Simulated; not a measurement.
Input:

PtC:
Space group P-6m2 (No. 187); a = 2.9808 Å, b = 2.9808 Å, c = 2.8471 Å, α = 90.00°, β = 90.00°, γ = 120.00°

```tsv
atom	site	symmetry	x	y	z
Pt	1a	-6m2	0.0000	0.0000	0.0000
C	1d	-6m2	0.3333	0.6667	0.5000
```

This is the PBEsol-relaxed structure.

### Question
All from PBEsol in a plane-wave PAW code, unless another level is named. Give the electronic character.

### Answer
metallic (no gap).

### Question
What about the formation energy from the elements (no fitted shifts)?

### Answer
1.49 eV/atom.

### Question
And the density of states at the Fermi level?

### Answer
0.42 states/eV per atom (mean over ±0.08 eV).

### Question
Give the gap with spin–orbit coupling.

### Answer
none (metallic).

The start of the workflow was typed in or built on a structure type; neither database checked (COD, Materials Project) lists it. Its standing as an ambient phase is unchecked. The cell was relaxed with PBEsol under the symmetry of its start. At this level the phase is dynamically unstable (imaginary phonons). No spin polarisation was allowed. Its formation energy is positive at this level, so the cell may be metastable or incomplete. The references are the lowest solids computed at this level, not always the standard phases. Spin–orbit coupling is left out wherever it is not named.

Potentials: the earlier of the program's two PAW sets. The files were generated under PBE; for other functionals the program regenerates the frozen cores, and for LDA and PBEsol the local potential too.
